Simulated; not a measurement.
Input:

Al2O3:
Space group R-3c, hexagonal axes (No. 167); a = b = 4.773 Å, c = 13.013 Å, α = β = 90.00°, γ = 120.00°

| atom | site | symmetry | x | y | z |
|---|---|---|---|---|---|
| Al | 12c | 3. | 0.0000 | 0.0000 | 0.1479 |
| O | 18e | .2 | 0.3058 | 0.3058 | 0.2500 |
(The calculation used a cell of 10 atoms; values per cell refer to that cell.)

This is the PBEsol-relaxed structure.

All from DFT-PBEsol with PAW potentials, unless another level is named. Give the Born charges (a third of the trace).

Al +2.97, O -1.98 e.

And the electronic dielectric constant ε∞ (DFPT)?

3.30 (xx = yy), 3.26 (zz).

Symmetry was held in the PBEsol relaxation.

Potentials: the earlier of the program's two PAW sets. The files were generated under PBE; for other functionals the program regenerates the frozen cores, and for LDA and PBEsol the local potential too.
